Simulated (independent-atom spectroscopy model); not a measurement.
## X-ray reflectivity of Au / GaN

Simulated: specular X-ray reflectivity by Parratt recursion with Névot-Croce roughness and Henke factors; no beam divergence or background; θ is the grazing angle of incidence, not 2θ. Photon energy 8047.8 eV; layers from the top.

```
layer  density (g/cm³)  thickness (nm)  roughness of its top (nm)
   Au            17.84            7.37                       0.35
  GaN             6.15       substrate                       0.86
```

| θ (°) | log₁₀ R |
| --- | --- |
| 0.1 | -0.02 |
| 0.15 | -0.03 |
| 0.2 | -0.04 |
| 0.25 | -0.05 |
| 0.3 | -0.06 |
| 0.35 | -0.09 |
| 0.4 | -0.14 |
| 0.45 | -0.20 |
| 0.5 | -0.29 |
| 0.55 | -0.42 |
| 0.6 | -0.62 |
| 0.65 | -0.91 |
| 0.7 | -1.29 |
| 0.75 | -1.76 |
| 0.8 | -2.15 |
| 0.85 | -2.15 |
| 0.9 | -2.04 |
| 0.95 | -1.99 |
| 1 | -2.02 |
| 1.05 | -2.12 |
| 1.1 | -2.26 |
| 1.15 | -2.45 |
| 1.2 | -2.67 |
| 1.25 | -2.89 |
| 1.3 | -3.04 |
| 1.35 | -3.09 |
| 1.4 | -3.09 |
| 1.45 | -3.08 |
| 1.5 | -3.09 |
| 1.55 | -3.14 |
| 1.6 | -3.21 |
| 1.65 | -3.31 |
| 1.7 | -3.42 |
| 1.75 | -3.54 |
| 1.8 | -3.65 |
| 1.85 | -3.74 |
| 1.9 | -3.80 |
| 1.95 | -3.85 |
| 2 | -3.89 |
| 2.05 | -3.93 |
| 2.1 | -3.98 |
| 2.15 | -4.04 |
| 2.2 | -4.11 |
| 2.25 | -4.19 |
| 2.3 | -4.26 |
| 2.35 | -4.34 |
| 2.4 | -4.40 |
| 2.45 | -4.47 |
| 2.5 | -4.53 |
| 2.55 | -4.59 |

The reflectivity stays below one half from 0.55° on. Away from its ends the grid shows 1 minimum deeper than 0.02 in log₁₀ R, and log₁₀ R is -4.6 at 2.55°.
